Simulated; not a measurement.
## Property card for two-dimensional Cr

Cr:
```yaml
crystal:
  lattice:
    - [2.93212, 0.00000, 0.00000]
    - [0.00000, 4.25870, 0.00000]
    - [0.00000, 0.00000, 26.00000]
  atoms:
    - { symbol: Cr, position: [0.00000, 0.00000, 0.50000] }
    - { symbol: Cr, position: [0.50000, 0.50000, 0.50000] }
```
The run is spin-polarised; directions of the spins, atom by atom: ↑ ↓.
Free-standing layer in the xy plane with vacuum along z and no interaction between images.

Method: plane-wave PAW r²SCAN+D4. Lattice and atoms are relaxed at this level; other levels are named.

### Structure

| Item | Value |
|---|---|
| In-plane lattice | a = 2.932 Å, b = 4.259 Å |
| Distance between the outermost nuclei | 0.00 Å |

### Electronic structure

| Item | Result |
|---|---|
| Electronic character | metallic |
| Work function | 4.45 eV |

### Magnetism

| Quantity | Result |
|---|---|
| Magnetic order | antiferromagnetic |
| Net moment | 0.00 μB per atom |

Space group Cmmm (flat triangular-type). The layer was typed in or built on a layer type; whether it exists free-standing was not checked. It is flat by the symmetry kept. The r²SCAN+D4 relaxation kept the symmetry of its start, as lowered by the spin order; whether a distortion lowers the energy is not shown. Magnetic state: antiferromagnetic, chosen from 2 collinear starts compared on coarse meshes (ties went to the first, and starts can fall back to one state), not a proven ground state. Other orbital occupations within this spin state were not tried. For itinerant 3d metals, meta-GGAs of the SCAN family and hybrids are commonly reported to give too large moments. The pairwise dispersion correction was not fitted to metals.

Potentials: the later of the program's two PAW sets.
